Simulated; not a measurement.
# InP: a form to analyse

InP is taken in the cubic space group Pm-3m (No. 221), the CsCl type structure, Pearson symbol cP2. Cell: a = b = c = 3.387 Å, α = β = γ = 90.00°. In on 1a has 8 P at 2.933 Å and 6 In at 3.387 Å. P on 1b sees 8 In at 2.933 Å (cubic). (Neighbours: up to the widest gap in distance over summed covalent radii, below 1.35, at either atom; cation-cation and far metal-metal contacts left out.)

Q: List the strongest reflections for Cu Kα radiation (λ = 1.54184 Å).

A: Simulated powder pattern, Cu Kα, λ = 1.54184 Å (kinematic, ideal powder, no thermal factors, no anomalous dispersion; the 30 strongest lines at most, above 1 %, up to 2θ = 90°):

| 2θ (°) | I/Imax (%) | hkl |
|---|---|---|
| 26.31 | 43 | (100) |
| 37.55 | 100 | (110) |
| 46.43 | 13 | (111) |
| 54.16 | 17 | (200) |
| 61.18 | 16 | (210) |
| 67.77 | 33 | (211) |
| 80.14 | 10 | (220) |
| 86.13 | 7.6 | (221)+(300) |

Cell and atoms are relaxed ones (PBEsol, not spin-polarised, no dispersion term). The cell is a decorated prototype, which may or may not be a known phase. By spglib and pymatgen, symprec 0.01 Å.
